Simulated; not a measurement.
Input file for the program:

Input:
```yaml
crystal:
  lattice:
    - [4.4298864676, 0.0, 0.0]
    - [-2.2149432338, 3.8751456736, 0.0]
    - [0.0, 0.0, 26.0]
  periodic: [true, true, false]
  atoms:
    - { symbol: Au, position: [0.3333333333, 0.6666666667, 0.5] }
    - { symbol: Au, position: [0.6666666667, 0.3333333333, 0.5] }
kpoints:
  mp_grid: { grid: [18, 18, 1] }
basis: { xc_grid: 2 }
hamiltonian:
  xc: pbe
  pseudopotentials: { kind: paw }
scf:
  occupations: { method: gaussian, width: 0.1 }
relax:
  f_tol: 0.005
  max_steps: 150
output:
  eigenvalues: true
  stress: true
  write_potential: true
  volumetric_format: []
```

Output (shortened):

```
WARN output.stress: scf.convergence.dr2_threshold = 2.5e-8 eV (the default of a walk held to its f_tol) is looser than the 2e-10 eV advised for a printed …
Relaxation: its limit of steps is 150 (relax.max_steps)
Pseudopotentials: kind: paw
Pseudopotential: Au, paw, valence charge 19
Functional definition: PBE
Crystal: 2 atoms, lattice volume = 446.328 Å³
Basis set: ecut = 420 eV, 8757 PW (Γ), exchange–correlation on 60×60×360 points (8 copies of the dense FFT grid, shifted against one another)
Bands: 23, of which v1, the nominal top of the filled ones, is band 19 counted from 1 (18 counted from 0)
Symmetry: 8 space group operations
Space group: Cmmm (ITA 65), of the structure as read, at distance tolerance 7.6e-5 Å
k-points: 91 of 324
Initial wavefunctions: pseudopotential atomic-orbital guess
Eigensolver: davidson
Functional: x = pbe(κ = 0.804, μ = 0.2195149727645171), c = pbe(β = 0.06672455060314922)
all-band conjugate gradients solve this SCF's bands
the search or the solves at the SCF's close seem to have found levels that the self-consistency loop had missed (the run counts 1) …
SCF 1 converged in 9 iterations: F = -26296.826335 eV  dr2 = 6.18e-12
relax step   1: F+E_penalty+E_count = -26296.82633470 eV  Δ(F+E_penalty+E_count) = +0.000e0 eV  max|allowed force component| = 1.203e-1 eV/Å  Δτ_max = 0.0000 Å  (9 SCF iters, dr2 threshold 6.25e-7 eV, accepted)
density extrapolation: transplant  |δρ|_rms = 1.040e-2 e/Å³  SAD shift = 9.614e-3 e/Å³
Crystal: 2 atoms, lattice volume = 446.328 Å³
Initial density: handed on by an earlier stage of this run
Initial wavefunctions: those handed on with the density
SCF 2 converged in 5 iterations: F = -26296.826933 eV  dr2 = 1.19e-8
relax step   2: F+E_penalty+E_count = -26296.82693269 eV  Δ(F+E_penalty+E_count) = -5.980e-4 eV  max|allowed force component| = 5.386e-2 eV/Å  Δτ_max = 0.0088 Å  (5 SCF iters, dr2 threshold 9.05e-7 eV, accepted)
density extrapolation: transplant  |δρ|_rms = 1.040e-2 e/Å³  SAD shift = 2.914e-3 e/Å³
Crystal: 2 atoms, lattice volume = 446.328 Å³
SCF 3 converged in 4 iterations: F = -26296.827075 eV  dr2 = 5.94e-8
relax step   3: F+E_penalty+E_count = -26296.82707481 eV  Δ(F+E_penalty+E_count) = -1.421e-4 eV  max|allowed force component| = 6.482e-5 eV/Å  Δτ_max = 0.0027 Å  (4 SCF iters, dr2 threshold 1.81e-7 eV, accepted)
Crystal: 2 atoms, lattice volume = 446.328 Å³
SCF 4 converged in 3 iterations: F = -26296.827075 eV  dr2 = 4.88e-10
relax step   4: F+E_penalty+E_count = -26296.82707484 eV  Δ(F+E_penalty+E_count) = -2.716e-8 eV  max|allowed force component| = 1.067e-4 eV/Å  Δτ_max = 0.0000 Å  (3 SCF iters, accepted)
SCF converged after 3 iterations
Stability not checked: this state was not tested for a lower state beside it, because too few of the mixer's solves of this state at the end of the SCF gave a …
Free energy (F): -26296.827075 eV
Harris-Foulkes:  -26296.827075 eV  (|F-HF|=2.33e-10)
Internal energy: -26296.825403 eV  (E = F + TS)
E sigma→0 (E₀):  -26296.826239 eV
Entropy (-TS):   -0.001672 eV (-0.836 meV/atom)
Fermi energy:    -5.837167 eV
--- Per-component energies (eV) ---
  E_band       = -1364.157132
  E_kinetic    = 1209.624473
  E_local      = -50151.872324  (includes V_loc(G=0)·N_el)
  E_nonlocal   = 147.839245
  E_hartree    = 24351.066012
  E_xc         = -453.598297
  E_vxc        = -546.740681  (∫ρ·V_xc dr)
  E_paw        = -19414.074566  (= ΣΔE_a)
  E_vpaw       = -725.142588  (= ΣTr[D̂ρ^β])
  E_aug_tail   = 0.002883  (compensation charges beyond the density's cutoff)
  E_ewald      = 18014.187172
  E_smearing   = -0.001672  (= −TS)
  E_closure    = 0.000000  (closes the sum)
  Σ components = -26296.827075   (vs F -26296.827075, Δ=0.00e0)
--- Forces (eV/Å), atoms counted from 1 ---
  atom   1  Au     0.00000000     0.00010668     0.00000000
  atom   2  Au     0.00000000    -0.00010668     0.00000000
  max |Σ_I F_I| component: 5.55e-17 eV/Å
--- 2D stress c σ (N/m, compression-positive) ---
        0.405310       0.000000       0.000000
        0.000000       0.335120       0.000000
        0.000000       0.000000       0.000000
  P = ½ c Tr σ = 0.3702 N/m
  The stress holds the Pulay correction. Without it, at fixed plane waves: P = 0.3549 N/m
  The stress includes an estimate of the error left by incomplete SCF convergence (largest component -0.0002 N/m; it does not cover the PAW one-centre terms).
--- Band table (eV; the first three rows and the last of 91) ---
  k-point 0: bands = ["-109.9771", "-109.9428", "-61.6985", "-61.6915", "-61.4094", "-61.4083", "-61.1637", "-61.1040", "-11.2992", "-9.3168", "-9.2363", "-9.0582", "-9.0317", "-8.7679", "-8.6712", "-8.2783", "-7.3343", "-7.3167", "-7.2330", "-3.3880", …
  k-point 1: bands = ["-109.9769", "-109.9431", "-61.6967", "-61.6921", "-61.4112", "-61.4077", "-61.1633", "-61.1044", "-11.2731", "-9.3937", "-9.3305", "-9.0540", "-9.0398", "-8.6739", "-8.5737", "-8.2673", "-7.3376", "-7.3245", "-7.2384", "-3.3356", …
  k-point 2: bands = ["-109.9762", "-109.9437", "-61.6939", "-61.6916", "-61.4164", "-61.4059", "-61.1621", "-61.1056", "-11.1970", "-9.5504", "-9.5132", "-9.0627", "-9.0417", "-8.4891", "-8.3562", "-8.2348", "-7.3959", "-7.2968", "-7.2535", "-3.1830", …
  k-point 90: bands = ["-109.9657", "-109.9543", "-61.7211", "-61.6062", "-61.4973", "-61.3839", "-61.1438", "-61.1239", "-10.6742", "-10.1786", "-9.9995", "-9.3846", "-8.7118", "-8.0272", "-7.8348", "-7.6051", "-6.9679", "-6.8895", "-6.6352", "-4.6102", …
  ° read free of the cell's end (the report's vacuum.weakly_bound_levels)
  band table: 23 of 23 bands, residual norms ≤ 1.0e-3 eV
--- Relaxed structure (4 steps of the walk, 4 accepted, 0 SCFs on fresh bases) ---
  F+E_penalty+E_count = -26296.82707484 eV   max|allowed force component| = 1.067e-4 eV/Å
  cell:  # Å, volume = 446.3278 Å³
    - [4.4298864676, 0.0, 0.0]
    - [-2.2149432338, 3.8751456736, 0.0]
    - [0.0, 0.0, 26.0]
  atoms:
    - { symbol: Au, position: [0.334121045490222, 0.6682420909804442, 0.5] }
    - { symbol: Au, position: [0.665878954509778, 0.331757909019556, 0.5] }
```

Cost: around 5 core-minutes (rough) on shared cores.

This run is a variant of the relaxed cell: strain -1 % along x, +0 % along y, atoms relaxed.

The layer was typed in or built on a layer type; whether it exists free-standing was not checked. It is flat by the symmetry kept. The strained cell keeps its size and symmetry.

Potentials: the later of the program's two PAW sets.

The program is a plane-wave DFT code.
